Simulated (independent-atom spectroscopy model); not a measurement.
## Angle-resolved photoemission from 1 nm IrO₂ on SiO₂

Model calculation of the angle-resolved photoelectron peak ratio of a uniform film on a substrate, with effective attenuation lengths from TPP-2M inelastic mean free paths (nominal band gaps) corrected for elastic scattering by the single-scattering albedo, Dirac-Hartree-Slater cross sections, magic-angle geometry in the dipole approximation. Angles are from the surface normal. Film IrO₂ (10.57 g/cm³) on SiO₂ (2.2 g/cm³), photon energy 1486.7 eV, peaks Ir 4d5/2 (film) and Si 2s (substrate).

Attenuation lengths: 1.39 nm for the film peak in the film, 1.52 nm for the substrate peak in the film and 3.46 nm in the substrate.

The ratio is R = R∞·[1 − exp(−d/(L_f cos θ))]/exp(−d/(L_s cos θ)), with L_f and L_s the first two lengths and R∞ = 5.878 the ratio of the bulk signals, which holds the third.

```
emission angle (°)  film/substrate ratio
                 0                  5.82
                10                  5.94
                20                  6.33
                30                  7.08
                40                  8.44
                45                  9.50
                50                  11.0
                55                  13.2
```
